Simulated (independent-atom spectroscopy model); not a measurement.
Model calculation of the refractive index n = 1 − δ + i β from Henke atomic scattering factors, independent atoms; the tables cover 30 eV to 30 keV.

The intended calculation: CsGaS₃, density 3.327 g/cm³, photon energy 8047.8 eV.

Q: This was typed. What does the program do?

```yaml
formula: CsGaS3
density: 3.327   # g/cm3
photon_energy: 8.0478   # eV
```

A: It refuses the input: photon energy outside the tables. The energy was typed in keV where eV is read. The sound input gives δ = 9.495e-06 and β = 7.632e-07.
